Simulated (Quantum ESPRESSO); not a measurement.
Field gradients of MoCl₆ from the PAW reconstruction of the field gradient on a scalar-relativistic PBE ground state (a modified build of Quantum ESPRESSO, JTH datasets), 25 Ha, k-mesh 4×4×4 through Γ:

```
CELL_PARAMETERS angstrom
      6.17348     0.00000     0.00000
     -3.08674     5.34639     0.00000
      0.00000     0.00000     5.66592
ATOMIC_POSITIONS crystal
  Mo 0.00000 0.00000 0.50000
  Cl 0.30361 0.30361 0.26629
  Cl 0.69639 0.69639 0.73371
  Cl 0.69639 0.00000 0.26629
  Cl 0.30361 0.00000 0.73371
  Cl 0.00000 0.69639 0.26629
  Cl 0.00000 0.30361 0.73371
```
The cell comes from the Materials Project (a computed structure). It is MoCl6 in P-31m; whether this form has been observed was not checked. Stability against distortions was not tested. Forces on the atoms reach 0.14 eV/Å at this level. The layers lie 3.0 Å apart; this gap hangs on dispersion, and neither it nor the stacking was checked against the measured crystal. The run has no spin polarisation.

Vzz is the sum of three terms, each taken along its main axis: the smooth valence density, the ions (nucleus and frozen core) with the augmentation charges of all other spheres, and the all-electron minus smooth density in the atom's own sphere. The split hangs on the datasets.  Cores are frozen. Against all-electron runs on small test molecules, this scheme's |Vzz| missed by −3 to −9 % on Cl.

| site | smooth valence density | ions and other spheres | own sphere | Vzz (a.u.) |
|---|---|---|---|---|
| Cl (atoms 2, 3, 4, 5, 6, 7) | -0.178 | 0.237 | ___ | ___ |

### Question
Complete the blanks.

### Answer

- Cl (atoms 2, 3, 4, 5, 6, 7), own sphere: 0.803
- Cl (atoms 2, 3, 4, 5, 6, 7), Vzz (a.u.): 0.862
